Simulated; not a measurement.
# (110) slab of zincblende CuCl, 16.8 Å thick as cut, bare faces

All numbers below come from DFT, PBEsol, PAW, plane waves.

Command:

```sh
dft run in.yaml --threads 4 --pin off --max-ram 42750MiB --runs-dir r --events-out ev --progress --plain --backend cuda --devices 0, --max-vram 37GiB
```

The input less its lattice and atoms:

```yaml
kpoints:
  mp_grid: { grid: [6, 4, 1] }
hamiltonian:
  xc: pbesol
scf:
  occupations: { method: fermi_dirac, width: 0.01 }
relax:
  f_tol: 0.03
  max_steps: 80
  escape_saddle: false
  adjacent_minimum: "off"
output:
  forces: true
  eigenvalues: true
  populations: true
  write_density: true
  write_potential: true
  elf: true
  volumetric_format: npy
```

Start:

```
Cu Cl
1.0
     2.64484   -2.64484    0.00000
     0.00000    0.00000    5.28969
   -21.09418  -21.09418    0.00000
Cu Cl
10 10
Direct
  0.00307 0.99836 0.71916
  0.00109 0.99577 0.46934
  0.00066 0.99958 0.21732
  0.99518 0.99744 0.59440
  0.00519 0.99749 0.34348
  0.49279 0.50903 0.65609
  0.49582 0.49628 0.40638
  0.50549 0.50217 0.78201
  0.50734 0.50144 0.53103
  0.49988 0.50276 0.27969
  0.00349 0.25427 0.65587
  0.00772 0.25039 0.40520
  0.00275 0.25110 0.78128
  0.99485 0.25738 0.53096
  0.99805 0.24907 0.28222
  0.49750 0.75150 0.59414
  0.50080 0.74756 0.34263
  0.50046 0.74512 0.71997
  0.50102 0.74870 0.46899
  0.49799 0.75366 0.21640
```

Steps:

| step | energy less the first (eV) | largest force component (eV/Å) |
| --- | --- | --- |
| start | 0.000 | 0.779 |
| 1 | -0.314 | 0.618 |
| 2 | -0.661 | 0.337 |
| 3 | -0.873 | 0.235 |
| 4 | -1.052 | 0.185 |
| 5 | -1.209 | 0.137 |
| 6 | -1.285 | 0.109 |
| 7 | -1.327 | 0.218 |
| 8 | -1.365 | 0.020 |
| 9 | -1.365 | 0.020 |

A structure on the way, about -1.21 eV from the start:

```xyz
20
Lattice="2.6448 -2.6448 0.0000 0.0000 0.0000 5.2897 -21.0942 -21.0942 0.0000" Properties=species:S:1:pos:R:3 pbc="T T T"
Cu  -15.2653  -15.2781    0.3456
Cu   -9.8596   -9.8646    0.0122
Cu   -5.1560   -5.1591    4.7914
Cu   -9.8571  -15.1372    5.2608
Cu   -7.1063   -7.1128    5.2663
Cu  -12.6545  -15.2914    2.6389
Cu   -7.2693   -9.9138    2.6009
Cu  -14.6069  -17.2621    2.1577
Cu   -9.8984  -12.5556    2.6602
Cu   -4.4902   -7.1345    2.9844
Cl  -11.1649  -16.4469    1.3314
Cl   -5.8732  -11.1624    1.2796
Cl  -16.6391  -16.6496    1.4082
Cl  -11.1897  -11.1997    1.3217
Cl   -5.9122   -5.9134    1.4834
Cl  -11.2485  -13.8864    3.9359
Cl   -5.9575   -8.6074    3.9620
Cl  -13.8493  -16.5025    4.1371
Cl   -8.5655  -11.2150    3.9625
Cl   -3.1175   -5.7652    4.0492
```

End:

```xyz
20
Lattice="2.6448 -2.6448 0.0000 0.0000 0.0000 5.2897 -21.0942 -21.0942 0.0000" Properties=species:S:1:pos:R:3 pbc="T T T"
Cu  -15.1936  -15.2016    0.7242
Cu   -9.8193   -9.8223    5.2264
Cu   -5.1565   -5.1580    4.8723
Cu  -12.3911  -12.3911    5.0617
Cu   -6.9334   -6.9367    5.1449
Cu  -12.8296  -15.4737    2.5052
Cu   -7.3726  -10.0205    2.4138
Cu  -14.6033  -17.2563    2.2338
Cu   -9.9424  -12.5912    2.5824
Cu   -4.5661   -7.2123    3.3612
Cl  -13.6872  -13.6874    1.3025
Cl   -8.4852   -8.4883    1.1812
Cl  -16.6620  -16.6692    1.4697
Cl  -11.1665  -11.1697    1.2297
Cl   -5.9098   -5.9119    1.5826
Cl  -11.2775  -13.9228    3.8288
Cl   -6.0753   -8.7232    3.9434
Cl  -13.8512  -16.4999    4.2331
Cl   -8.5946  -11.2424    3.8736
Cl   -3.0985   -5.7449    4.1088
```

The run converged.

Time: 68 s of wall time on one NVIDIA H100 with 4 processor threads, on a host shared with other runs; peak host memory 1.6 GiB.

Q: How much energy did the relaxation gain, and which atom moved most?

A: 1.37 eV in 9 steps, from a start with small random displacements; atom 3 (Cu) moved 0.91 Å, the median atom 0.27 Å (drift of the whole cell removed).
